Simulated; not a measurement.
ZnS in space group R3m (No. 160; Pearson symbol hR6) at seven volumes, LDA in a plane-wave PAW code, shape and atoms relaxed at each. One row is withheld.

```csv
V (Å³/atom),P (GPa),gap on the k-mesh (eV)
16.908,10.01,2.60
17.466,6.12,2.45
18.023,2.81,2.31
18.581,0.00,2.17
19.138,-2.39,2.03
19.696,-4.41,1.91
20.253,?,?
```

Q: Fit the shown pressures and predict the withheld one.

A: P = (3/2)B₀(x^(7/2) − x^(5/2))[1 + (3/4)(B′ − 4)(x − 1)] with x = (V₀/V)^(2/3). Least squares on the six rows gives V₀ = 18.581 Å³/atom, B₀ = 86.1 GPa, B′ = 4.41. At V = 20.253, x = 0.9442 and P = -6.14 GPa. The run itself gave -6.13 GPa.

Q: Do the same for the gap.

A: A parabola in y = ln(V/V₀) gives E_g = 2.17 + (-4.5)y + (1)y² eV; at y = 0.0862 that is about 1.79 eV. The run gave 1.79 eV.

The first step of the workflow began from a Materials Project structure, measured or hypothetical; the Crystallography Open Database files this formula in space group No. 160, but the cells were not matched. It is not the phase usual at ambient conditions (space group No. 186, 216). The LDA relaxation kept the symmetry of its start; of distortions, only those at the zone centre were tested.

Potentials: the later of the program's two PAW sets.
